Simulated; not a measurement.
GaNi₃C:
```xyz
5
Lattice="3.7334 0.0000 0.0000 0.0000 3.7334 0.0000 0.0000 0.0000 3.7334" Properties=species:S:1:pos:R:3 pbc="T T T"
Ga     0.0000     0.0000     0.0000
C      1.8667     1.8667     1.8667
Ni     0.0000     1.8667     1.8667
Ni     1.8667     1.8667     0.0000
Ni     1.8667     0.0000     1.8667
```

Relaxed with PBEsol. Special points in fractions of this cell's reciprocal vectors: Γ (0.000, 0.000, 0.000); X (0.000, 0.500, 0.000); M (0.500, 0.500, 0.000); R (0.500, 0.500, 0.500).

Task: List the band energies nearest the Fermi level at these points for plane-wave PAW PBEsol with spin–orbit coupling.

Result: In eV from the Fermi level; about four levels below and three above (degenerate sets whole), none deeper than 8.9 eV; points with the same levels are listed once.

```csv
k,below,above
Γ,-0.94 -0.94 -0.94 -0.94 -0.71 -0.71,1.81 1.81 2.81 2.81
X,-0.06 -0.06 -0.01 -0.01,1.78 1.78 2.79 2.79
M,-0.50 -0.50 -0.40 -0.40,1.17 1.17 4.64 4.64
R,-0.91 -0.91 -0.91 -0.91,0.82 0.82 1.15 1.15 1.15 1.15
```

Space group Pm-3m (anti-perovskite). A made-up cell: these elements were put on the sites of a structure type; the Crystallography Open Database copy checked does not list it. Whether it is the stable phase at ambient conditions was not checked. The PBEsol relaxation kept the symmetry of its start; its stability against distortions is not shown here. The workflow began spin-polarised and lost its moments.

Potentials: the earlier of the program's two PAW sets. The files were generated under PBE; for other functionals the program regenerates the frozen cores, and for LDA and PBEsol the local potential too.
